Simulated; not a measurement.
SiOs:
```cif
data_Os4Si4
_chemical_formula_sum 'Si4 Os4'
_space_group_name_H-M_alt 'P213'
_space_group_IT_number 198
_space_group_name_Hall 'P 2ac 2ab 3'
_cell_length_a 4.74284
_cell_length_b 4.74284
_cell_length_c 4.74284
_cell_angle_alpha 90.000
_cell_angle_beta 90.000
_cell_angle_gamma 90.000
loop_
_atom_site_label
_atom_site_type_symbol
_atom_site_symmetry_multiplicity
_atom_site_Wyckoff_symbol
_atom_site_fract_x
_atom_site_fract_y
_atom_site_fract_z
_atom_site_occupancy
Si1 Si 4 a 0.83665 0.83665 0.83665 1
Os1 Os 4 a 0.12590 0.12590 0.12590 1
```

Relaxed with PBEsol. Independent-particle spectrum: no excitons, no local fields, no scissors shift; 0.1 eV broadening; ε₁ of the summed bands alone.

### Question
Tabulate the dielectric function from PBEsol (plane waves, PAW).

### Answer


```
E (eV)  ε₁ xx  ε₂ xx
------  -----  -----
0.0     26.61   0.00
0.4     29.30   0.10
0.8     28.02   9.55
1.2     24.46  12.68
1.6     23.86  11.05
2.0     19.03  21.18
2.4     15.06  17.90
2.8     13.80  17.00
3.2      8.49  11.27
3.6      9.06  17.45
4.0      5.90  14.45
4.4      8.42  13.78
4.8      4.49  15.28
5.2      5.86  10.58
5.6      9.78  13.73
6.0      6.46  16.91
6.4      4.63  16.17
6.8      0.89  18.12
7.2     -1.84  14.95
7.6     -2.20  15.13
8.0     -3.25  15.72
8.4     -7.17  11.41
8.8     -6.39   9.26
9.2     -6.10   7.20
9.6     -5.38   6.46
10.0    -4.83   5.63
10.4    -4.50   5.14
10.8    -4.57   4.49
11.2    -4.23   3.95
11.6    -3.68   3.53
12.0    -3.62   3.15
```

### Question
From ε at 0.8 eV (xx: 28.02 + 9.55i), find n, k, the normal reflectivity and the absorption coefficient.

### Answer
n = 5.37, k = 0.890, R = 48 %, α = 2kE/ħc = 72000 cm⁻¹.

With all bands, ε∞ without local fields is 26.8. DFPT, with local fields, gives 25.2.

Space group P2_13. The first step of the workflow began from a Materials Project structure, measured or hypothetical; the Crystallography Open Database files this formula in space group No. 198, but the cells were not matched. Its standing as an ambient phase is unchecked. Symmetry was held in the PBEsol relaxation; whether a distortion lowers the energy is not shown. No spin polarisation was allowed. Scalar-relativistic: spin–orbit coupling is off unless named, which matters more the heavier the elements.

Potentials: the later of the program's two PAW sets.
